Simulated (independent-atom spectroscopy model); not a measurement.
## X-ray reflectivity of Al₂O₃ / InP

Simulated: specular X-ray reflectivity by Parratt recursion with Névot-Croce roughness and Henke factors; no beam divergence or background; θ is the grazing angle of incidence, not 2θ. Photon energy 17479.3 eV; layers from the top.

```csv
layer,density (g/cm³),thickness (nm),roughness of its top (nm)
Al₂O₃,3.44,13.7,0.2
InP,4.81,substrate,0.61
```

(θ (°), log₁₀ R): (0.080, 0.00), (0.110, -0.01), (0.140, -1.35), (0.170, -1.38), (0.200, -1.63), (0.230, -2.19), (0.260, -2.66), (0.290, -2.59), (0.320, -2.64), (0.350, -2.91), (0.380, -3.30), (0.410, -3.41), (0.440, -3.33), (0.470, -3.40), (0.500, -3.64), (0.530, -3.91), (0.560, -3.93), (0.590, -3.88), (0.620, -3.96), (0.650, -4.17), (0.680, -4.35), (0.710, -4.35), (0.740, -4.33), (0.770, -4.41), (0.800, -4.58), (0.830, -4.70), (0.860, -4.71), (0.890, -4.71), (0.920, -4.79), (0.950, -4.92), (0.980, -5.01), (1.010, -5.03), (1.040, -5.05), (1.070, -5.13), (1.100, -5.22), (1.130, -5.29), (1.160, -5.32), (1.190, -5.36), (1.220, -5.42), (1.250, -5.50), (1.280, -5.56), (1.310, -5.59), (1.340, -5.64), (1.370, -5.70), (1.400, -5.76), (1.430, -5.81), (1.460, -5.85), (1.490, -5.90), (1.520, -5.95), (1.550, -6.01)

The reflectivity stays below one half from 0.14° on. Away from its ends the grid shows 3 minima deeper than 0.02 in log₁₀ R, and log₁₀ R is -6.0 at 1.55°.
